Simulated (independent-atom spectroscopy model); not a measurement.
Electron backscattering and penetration of ZrO₂

Material: ZrO₂, density 5.68 g/cm³ (nominal value). Monte Carlo simulation with 6000 electron tracks, free-atom Dirac elastic cross sections and the Joy-Luo stopping power; no straggling, secondaries or channelling.

Input settings:

```yaml
task: "sem"
elements: ["Zr", "O"]
counts: [1, 2]
density: 5.68   # g/cm^3
beam_energy: [10, 15, 25]   # keV
tilt: 45   # deg
```

Beam tilt 45° from the normal.

| beam (keV) | backscatter coefficient | mean exit energy / beam energy | depth holding 99 % of tracks (nm) | median deposition depth (nm) | radius holding 90 % of exits (nm) |
| --- | --- | --- | --- | --- | --- |
| 10 | 0.39 | 0.72 | 480 | 140 | 300 |
| 15 | 0.40 | 0.73 | 940 | 260 | 580 |
| 25 | 0.39 | 0.74 | 2200 | 620 | 1300 |

Run: 1.5 s of CPU time on 1 thread of Intel(R) Xeon(R) Processor @ 2.60GHz (shared host), peak memory 0.87 GiB.
